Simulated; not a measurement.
**Data sheet: SnO (DFT)**

SnO in space group P-6m2 (No. 187; Sn on 1a, O on 1f), a = 3.3874 Å, b = 3.3874 Å, c = 3.2908 Å, α = 90.00°, β = 90.00°, γ = 120.00°.

Space group P-6m2 (No. 187); conventional cell a = 3.3874 Å, b = 3.3874 Å, c = 3.2908 Å, α = 90.00°, β = 90.00°, γ = 120.00°.

Method: plane-wave PAW PBE. Structure relaxed to zero pressure with the same functional. Other levels are named where they apply.

### Cell and energy

* **Volume per atom**: 16.35 Å³
* **Density**: 6.84 g/cm³
* **Formation energy from the elements (no fitted shifts)**: -0.70 eV/atom

### Electronic structure

Electronic character: metallic (no gap)
Density of states at the Fermi level: 0.10 states/eV per atom (mean over ±0.08 eV)

### Mechanics

* **Bulk modulus (Birch–Murnaghan fit)**: 72.4 GPa
* **Pressure derivative B′**: 3.1

A made-up cell: these elements were put on the sites of a structure type; neither database checked (COD, Materials Project) lists it. It is not the phase usual at ambient conditions (space group No. 129). Symmetry was held in the PBE relaxation; whether a distortion lowers the energy is not shown. The references are the lowest solids computed at this level, not always the standard phases (solids in place of the gases). Spin–orbit coupling is left out wherever it is not named.

Potentials: the later of the program's two PAW sets.
